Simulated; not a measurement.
### Question
ZrSi in space group Cmcm (No. 63; Zr on 4c, Si on 4c) is relaxed with DFT-PBE with PAW potentials. What lattice parameters of the conventional cell result?

### Answer
a = 3.773 Å, b = 9.960 Å, c = 3.770 Å.

### Question
Give the free coordinates with the occupied sites.

### Answer
In one choice of origin and axes:

```
atom  site  symmetry       x       y       z
----  ----  --------  ------  ------  ------
Zr      4c       m2m  0.0000  0.3549  0.2500
Si      4c       m2m  0.0000  0.0786  0.2500
```

### Question
Is it a metal or does it have a gap at this level?

### Answer
No gap at this level.

The first step of the workflow began from a Materials Project structure, measured or hypothetical; the Crystallography Open Database files this formula in space group No. 63, but the cells were not matched. Its standing as an ambient phase is unchecked. The PBE relaxation kept the symmetry of its start; whether a distortion lowers the energy is not shown. No spin polarisation was allowed. Scalar-relativistic: spin–orbit coupling is off unless named, which matters more the heavier the elements.

Potentials: the earlier of the program's two PAW sets.
